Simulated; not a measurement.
Ca₂H₃Br (P-3m1) from a database of computed structures, relaxed with r2SCAN, was run under altered settings. All numbers are computed, without spin polarisation but where a row says otherwise.

```yaml
crystal:
  lattice:
    - [3.89425, 0.00000, 0.00000]
    - [-1.94712, 3.37252, 0.00000]
    - [0.00000, 0.00000, 6.85527]
  atoms:
    - { symbol: Ca, position: [0.66667, 0.33333, 0.18495] }
    - { symbol: Ca, position: [0.33333, 0.66667, 0.81505] }
    - { symbol: H, position: [0.66667, 0.33333, 0.85127] }
    - { symbol: H, position: [0.33333, 0.66667, 0.14873] }
    - { symbol: H, position: [0.00000, 0.00000, 0.00000] }
    - { symbol: Br, position: [0.00000, 0.00000, 0.50000] }
```

The base run's other keys:
```yaml
kpoints:
  mp_grid: { grid: [6, 6, 2] }
hamiltonian:
  xc: hse06
scf:
  occupations: { method: fixed }
  n_extra_bands: 5
```

It takes 14 iterations with 1775 plane waves at 420 eV and 14 k points, and leaves a mean stress of +0.34 GPa. The gap over this mesh is 2.550 eV. It ran on 4 threads of Arm Neoverse N1, on a shared host.

Outcomes, with energy and stress as changes against the base:
```
                                 setting    outcome  ΔF (meV/atom)  Δ mean stress (GPa)  gap on the mesh (eV)  iterations  wall time
PBE hybrid, exx coeff 0.1, omega 0.3 1/Å  converged              –                 +0.2                 1.895          10       24 s
   PBE hybrid, exx coeff 1.5, unscreened    refused              –                    –                     –           –     0.04 s
scf.occupations: methfessel_paxton 0.001  converged            0.0                  0.0                 2.550          14       26 s
```
A dash marks a value that wasn't obtained or can't be compared. Stress is positive in compression. The base took 26 s. The base's mesh is coarse for a hybrid, so its own values aren't converged.

- PBE hybrid, exx coeff 0.1, omega 0.3 1/Å. That is 10 % exact exchange, screened with ω = 0.3 1/Å, against HSE06's 25 % screened at 0.208 1/Å. The mean stress moves by +0.2 GPa and the gap on the mesh by -0.655 eV (to 1.895). Totals of different functionals aren't comparable.
- PBE hybrid, exx coeff 1.5, unscreened. The input is refused before any iteration. Error: invalid value for `hamiltonian.xc.exx.coeff`: must be finite and in (0, 1]; got 1.5

Within 1 meV an atom, 0.1 GPa and 0.005 eV of the base stay: scf.occupations: methfessel_paxton 0.001.

The runs are scalar-relativistic, without spin-orbit coupling.

The program warns that its thresholds are loose for a hybrid's stress.

The meshes of the hybrids are coarse, so their gaps aren't converged to the digits shown.
